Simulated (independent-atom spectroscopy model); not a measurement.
Simulated ion backscattering from a thin film (Rutherford cross sections with L'Ecuyer screening, mean atomic weights, no energy loss or resonances); ideal resolution, and atoms about as light as the ion give no peak. Conditions: 2 MeV ⁴He ions, scattering angle 120°.

Task: Which composition gives this spectrum?

| energy (keV) | relative intensity |
| --- | --- |
| 1801 | 38.7 |
| 1846 | 61.9 |
| 1882 | 100.0 |

In this model the signal per atom, relative to the largest, is 0.387 for the peak at 1801, 0.619 for the peak at 1846, 1.00 for the peak at 1882.

A. Sm₂In₂Au
B. SmInAu
C. Sm₂In₂Au₃
D. Sm₂InAu₂

Result: B. Assignments: 1801 In, 1846 Sm, 1882 Au. Intensity over signal per atom gives In 38.7/0.387 ≈ 100, Sm 61.9/0.619 ≈ 100, Au 100.0/1.00 ≈ 100, in the ratio 1 : 1 : 1.
